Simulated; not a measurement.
## Hf: from a starting cell to a relaxed one

The start is a generated cell, Hf built in the bcc structure type. A full variable-cell relaxation at zero pressure is run with PBE (plane waves to 420 eV, PAW, scalar-relativistic). First-step values are on the input's coarse k-mesh.

Input (later rounds restart from its end on a renewed k-mesh):
Input:
```yaml
crystal:
  lattice:
    - [-1.777047, 1.777047, 1.777047]
    - [1.777047, -1.777047, 1.777047]
    - [1.777047, 1.777047, -1.777047]
  atoms:
    - { symbol: Hf, position: [0, 0, 0] }
basis: { ecutwfc: 420, ecutrho_ratio: 4, xc_grid: 2, fft_grid_basis: typed }
kpoints: { mp_grid: { grid: [13, 13, 13] } }
hamiltonian:
  xc: pbe
  dispersion: none
  pseudopotentials: { paw: { folder: ./paw }, kind: paw }
scf: { occupations: { method: fermi_dirac, width: 0.05 } }
relax: { f_tol: 0.01, max_steps: 100, cell: { stress_tol: 0.02 } }
output: { forces: true, stress: true }
```

```json
{
 "energy_released": "under 0.01 eV/atom",
 "Shortest distances (start → end)": "The closest pairs of elements (up to four, under 3.6 Å), start → end: Hf–Hf 3.08 → 3.07 Å",
 "band_gap_at_the_end": "zero (metallic)",
 "optimiser_moves": "4"
}
```

Final values are on a 18×18×18 k-mesh of the relaxed cell. No spin polarisation in the result.

The run could not lose the symmetry of its start.

This is a known allotrope of Hf, reached from a generated start. Known forms of Hf include space group No. 194.
